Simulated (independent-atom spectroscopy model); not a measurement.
## InGe₂SbTe₅: electron backscattering and penetration

Material: InGe₂SbTe₅, density 6.03 g/cm³ (from a DFT-relaxed cell). Monte Carlo simulation with 6000 electron tracks, free-atom Dirac elastic cross sections and the Joy-Luo stopping power; no straggling, secondaries or channelling.

Beam tilt 60° from the normal.

| beam (keV) | backscatter coefficient | mean exit energy / beam energy | depth holding 99 % of tracks (nm) | median deposition depth (nm) | radius holding 90 % of exits (nm) |
| --- | --- | --- | --- | --- | --- |
| 7 | 0.56 | 0.79 | 280 | 70 | 160 |
| 10 | 0.57 | 0.80 | 490 | 120 | 280 |
| 50 | 0.58 | 0.82 | 6600 | 1800 | 3700 |

Run: 2.0 s of CPU time on 1 thread of Intel(R) Xeon(R) Processor @ 2.60GHz (shared host), peak memory 0.87 GiB.
